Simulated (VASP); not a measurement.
System: Hf$_{3}$H (copper gold prototype, strained and with displaced atoms), 4 atoms in the cell.

These are results of PBE with spin–orbit coupling, plane waves, standard recommended PAW potentials (VASP), not measurements.

Cutoff 325 eV; potentials H Hf_pv; PREC = Accurate; k-mesh 2×2×2 shifted by (0.5, 0.5, 0.5) steps; Fermi–Dirac smearing of 0.15 eV.

```
H Hf
1.0
     4.36401   -0.09016   -0.05848
    -0.09016    4.25679   -0.01101
    -0.05848   -0.01101    4.36940
H Hf
1 3
Direct
  0.42595 0.23549 0.85308
  0.57243 0.89178 0.34251
  0.08858 0.40898 0.36720
  0.07618 0.89770 0.84781
```

Forces on the other atoms:

```json
{"atom": "Hf2", "Fx (eV/Å)": "-0.187", "Fy (eV/Å)": "1.107", "Fz (eV/Å)": "-0.075"}
{"atom": "Hf3", "Fx (eV/Å)": "0.584", "Fy (eV/Å)": "-1.077", "Fz (eV/Å)": "-0.120"}
```

What forces (eV/Å) act on H1 and Hf4, and what is the pressure?

H1: (-0.337, -0.425, -0.083); Hf4: (-0.060, 0.395, 0.277). The pressure is -1.89 GPa.

VASP prints the stress at a fixed plane-wave basis, so it holds the Pulay stress of this cutoff.

The k-mesh is coarse, so these values belong to this mesh and can lie far from the converged ones. The elements were drawn onto a prototype; most such cells aren't known phases.

The VASP run behind this (4 atoms in its input) took 68 s of wall time on one MPI rank (processor not recorded). Command: `vasp_ncl`. The host was shared with other jobs.
